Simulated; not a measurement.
BP (zinc blende, F-43m) at seven volumes, the unnamed program at the PBE level (PAW), scaled uniformly. One row is withheld.

```csv
V (Å³/atom),P (GPa),gap on the k-mesh (eV)
10.703,18.27,1.12
11.056,11.28,1.17
11.409,5.24,1.21
11.762,0.01,1.25
12.114,-4.51,1.29
12.467,-8.43,1.33
12.820,?,?
```

### Question
Fit the shown pressures and predict the withheld one.

### Answer
P = (3/2)B₀(x^(7/2) − x^(5/2))[1 + (3/4)(B′ − 4)(x − 1)] with x = (V₀/V)^(2/3). Least squares on the six rows gives V₀ = 11.763 Å³/atom, B₀ = 162 GPa, B′ = 3.78. At V = 12.820, x = 0.9442 and P = -11.85 GPa. The run itself gave -11.82 GPa.

### Question
Do the same for the gap.

### Answer
A parabola in y = ln(V/V₀) gives E_g = 1.25 + (1.3)y + (0)y² eV; at y = 0.0860 that is 1.36 eV. The run gave 1.36 eV.

The cell was relaxed with PBE under the symmetry of its start. The volume moved by 18 % from the start of the relaxation.

Potentials: the later of the program's two PAW sets.
